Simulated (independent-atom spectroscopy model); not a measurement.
**Simulated characterisation of LiCdPO₄**

Density 4.197 g/cm³ (from a DFT-relaxed cell); formula mass 214 g/mol; mass fractions Li 3.2 %, Cd 52.4 %, P 14.5 %, O 29.9 %.

**X-ray fluorescence.** Calculated with the Sherman equation for a thick sample under monochromatic light: primary fluorescence only, ideal detector. Only a fixed set of main lines is modelled (Kα, Kβ; from Sc Lℓ, Lη, Lα, Lβ1-4,6,15, Lγ1-3; from Gd Mα and Mβ, which are rough), and Siegbahn partners within 80 eV are merged at their weighted mean. Lines under 1 keV or 0.3 % are left out.

Conditions: 59.54 keV photons, incidence 45°, take-off 45° from the surface.

```
energy (keV)  assignment  relative intensity  depth (μm)
      22.984      Cd Kα2                52.3         150
      23.174      Cd Kα1               100.0         160
      26.083    Cd Kβ1,3                33.9         190
      26.644      Cd Kβ2                 6.2         200
```

The depth is the 1/e sampling depth of each line in this geometry.

**Core-loss edges.** Calculated core-loss signals from Born partial cross sections, each subshell integrated from its own tabulated edge; fine structure, white lines and giant resonances are missing. The tabulated P 2p energy lies about 5 eV above that of elemental phosphorus, near the values of phosphates. Listed are K, p, d and f edges from 35 to 3200 eV; where a pair is split by more than 0.35 of the window only the lower edge is given, and overlap of windows is ignored.

Conditions: 100 keV beam, collection semi-angle 50 mrad, window 100 eV.

```
edge (eV)  assignment  relative intensity  cross section (b)
       55        Li K               100.0             113000
       64     Cd N2,3                77.1              87300
      135      P L2,3                91.3             103000
      405     Cd M4,5                18.8              21200
      532         O K                10.2               2880
      618     Cd M2,3                 2.6               2960
     2146         P K                0.10                114
```

**Photoelectron survey.** Simulated survey. Each area is atoms × Dirac-Hartree-Slater cross section × dipole angular factor (unpolarised light) × TPP-2M mean free path, with flat transmission and tabulated elemental binding energies, so there are no chemical shifts. The TPP-2M gap parameter is set to 0, which shortens the paths if the solid is an insulator. The tabulated P 2p energy lies about 5 eV above that of elemental phosphorus, near the values of phosphates. At this photon energy non-dipole terms are ignored and TPP-2M is extrapolated. Listed are full shells bound by more than 14 eV, with kinetic energy above 150 eV and area above 1 % of the strongest (a doublet is listed only if both partners pass the cuts on binding and kinetic energy, and then whole if its stronger partner passes 1 %); Auger lines and the 2s levels of N, O and F are left out, and shallow levels are bands in real solids.

Conditions: photon energy 5414.7 eV, 45° between source and analyser.

```
binding energy (eV)  assignment  relative intensity
               63.9       Cd 4p                 8.6
              109.8       Cd 4s                 3.7
              189.3        P 2s                 3.0
              405.2    Cd 3d5/2                11.9
              411.9    Cd 3d3/2                 8.4
              532.0        O 1s                15.7
              618.4    Cd 3p3/2                30.1
              652.6    Cd 3p1/2                16.7
              772.0       Cd 3s                16.9
             2145.5        P 1s                32.9
             3538.0    Cd 2p3/2               100.0
             3727.0    Cd 2p1/2                51.7
             4018.0       Cd 2s                30.1
```

**X-ray optical constants.** Calculated from Henke scattering factors for independent atoms, n = 1 − δ + iβ; rough below about 100 eV and near edges. The attenuation length counts photoabsorption alone, and no critical angle is given where β exceeds 0.3 δ.

```csv
hν (eV),δ,β,attenuation length (μm),critical angle (°)
91.84,4.727e-02,2.807e-02,0.0383,–
129,2.444e-02,6.611e-03,0.116,12.7
280,5.734e-03,1.634e-03,0.216,6.14
363,3.267e-03,7.896e-04,0.344,4.63
1740,2.470e-04,3.509e-05,1.62,1.27
4510.8,3.803e-05,5.547e-06,3.94,0.500
7680,1.360e-05,7.920e-07,16.2,0.299
8047.8,1.239e-05,6.653e-07,18.4,0.285
9251.7,9.360e-06,3.950e-07,27.0,0.248
12398.4,5.186e-06,1.313e-07,60.6,0.185
22162.9,1.600e-06,1.452e-08,307,0.102
```

The total electron density is 1.16 per Å³.
